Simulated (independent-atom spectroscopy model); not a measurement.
Simulated ion backscattering from a thin film (Rutherford cross sections with L'Ecuyer screening, mean atomic weights, no energy loss or resonances); ideal resolution, and atoms about as light as the ion give no peak. Conditions: 1 MeV ⁴He ions, scattering angle 170°.

Question: Which composition gives this spectrum?

```
energy (keV)  relative intensity
         214                 1.0
         847                13.6
         907               100.0
```

In this model the signal per atom, relative to the largest, is 0.00441 for the peak at 214, 0.409 for the peak at 847, 1.00 for the peak at 907.

A. Dy₂B₁₄Mo
B. Dy₃B₇Mo
C. DyB₄Mo
D. DyB₃Mo

Answer: B. Assignments: 214 B, 847 Mo, 907 Dy. Intensity over signal per atom gives B 1.0/0.00441 ≈ 230, Mo 13.6/0.409 ≈ 33, Dy 100.0/1.00 ≈ 100, in the ratio 7 : 1 : 3.
